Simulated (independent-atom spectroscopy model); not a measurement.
Photoelectron survey of Ba₃W₂O₉

Material: Ba₃W₂O₉, density 7.281 g/cm³ (from a DFT-relaxed cell). Simulated without chemical shifts from Dirac-Slater cross sections, dipole angular factors and TPP-2M paths; analyser transmission is flat. The TPP-2M gap parameter is set to 0, which shortens the paths if the solid is an insulator. At this photon energy non-dipole terms are ignored and TPP-2M is extrapolated. Listed are full shells bound by more than 14 eV, with kinetic energy above 150 eV and area above 1 % of the strongest (a doublet is listed only if both partners pass the cuts on binding and kinetic energy, and then whole if its stronger partner passes 1 %); Auger lines and the 2s levels of N, O and F are left out, and shallow levels are bands in real solids.

Conditions: photon energy 2984.3 eV, 54.7° between source and analyser.

```
binding energy (eV)  assignment  relative intensity
               14.8    Ba 5p3/2                 2.3
               17.0    Ba 5p1/2                 1.2
               30.3       Ba 5s                 1.3
               31.4     W 4f7/2                 7.3
               33.6     W 4f5/2                 5.9
               36.8     W 5p3/2                 3.6
               45.3     W 5p1/2                 1.9
               75.6        W 5s                 1.8
               89.9    Ba 4d5/2                11.6
               92.6    Ba 4d3/2                 8.2
              178.6    Ba 4p3/2                15.1
              192.0    Ba 4p1/2                 7.9
              243.5     W 4d5/2                29.4
              253.5       Ba 4s                 7.0
              255.9     W 4d3/2                21.1
              423.6     W 4p3/2                21.7
              490.4     W 4p1/2                10.3
              532.0        O 1s                23.7
              594.1        W 4s                 8.1
              780.5    Ba 3d5/2                59.3
              795.7    Ba 3d3/2                41.7
             1063.0    Ba 3p3/2                54.4
             1137.0    Ba 3p1/2                27.3
             1293.0       Ba 3s                19.5
             1809.0     W 3d5/2               100.0
             1872.0     W 3d3/2                68.4
             2281.0     W 3p3/2                33.1
             2575.0     W 3p1/2                 9.8
             2820.0        W 3s                 4.0
```

Question: How do the shares of the listed intensity compare with the atomic fractions?

Answer: W: 53.8 % of the intensity, 14.3 % of the atoms; Ba: 42.3 % of the intensity, 21.4 % of the atoms; O: 3.9 % of the intensity, 64.3 % of the atoms. Subshell cross sections and mean free paths differ from peak to peak.
